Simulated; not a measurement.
Co4N in space group Pm-3m (No. 221; Co on 3d, Co on 1b, N on 1a), DFT-PBEsol with PAW potentials, all energies at zero smearing, with the estimated change up to a 700 eV cutoff added, with one set of potentials and settings (totals compare only within such a set). Cell of 5 atoms (4 Co, 1 N): -20750.315 eV.

```tsv
element	reference phase	E (eV/atom)
Co	P6_3/mmc, 2 atoms in the cell, spin-polarised	-5092.9959
N	P2_13, 8 atoms in the cell	-378.4882
```

Formation energy per atom, worked out: (-20750.315 − 4×(-5092.9959) − 1×(-378.4882))/5 = 0.031 eV/atom (3 kJ per mol of atoms), at 0 K, without zero-point energy or fitted corrections.

The first step of the workflow began from a Materials Project structure, measured or hypothetical; the Crystallography Open Database copy checked does not list it. Whether it is the stable phase at ambient conditions was not checked. Symmetry was held in the PBEsol relaxation; its stability against distortions is not shown here. The final state is ferromagnetic, chosen from 5 collinear starts compared on coarse meshes (ties went to the first, and starts can fall back to one state), not a proven ground state. No Hubbard U is applied. The references are the lowest solids computed at this level, not always the standard phases (solids in place of the gases).

Potentials: the later of the program's two PAW sets.
